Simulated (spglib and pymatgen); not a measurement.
Film: HfTc, Pm-3m (No. 221), a = b = c = 3.2474 Å, α = β = γ = 90.00°.

Substrate: TiO2, P4₂/mnm (No. 136), a = b = 4.5998 Å, c = 2.9592 Å, α = β = γ = 90.00°; face (100).

### Question
How well do low-index faces of HfTc match TiO2 (100)? Give a small common cell within about 3 % in length and 1 % in angle.

### Answer
Several could match; the one computed here: lattice matching after Zur and McGill, cells up to 250 Å², about 3 % in length and 1 % in angle, strain as put on the film; geometry alone, chemistry at the interface ignored.

```csv
film face,film meshes,substrate meshes,area (Å²),side 1 (Å),side 2 (Å),angle (°),strain 1 (%),strain 2 (%)
(001),14,11,149.7,4.60,32.55,90.0,+0.2,+1.3
(110),7,8,108.9,10.00,10.94,84.6,+2.6,+1.6
(111),6,8,108.9,4.60,23.67,90.0,+0.2,-0.8
(211),7,13,177.0,4.60,38.47,90.0,+0.2,-2.3
```

TiO2: Structure: Materials Project mp-2657, relaxed with DFT.

Coordinates from mp-11460 of the Materials Project (computed, not measured). Worked out with spglib and pymatgen to 0.01 Å.
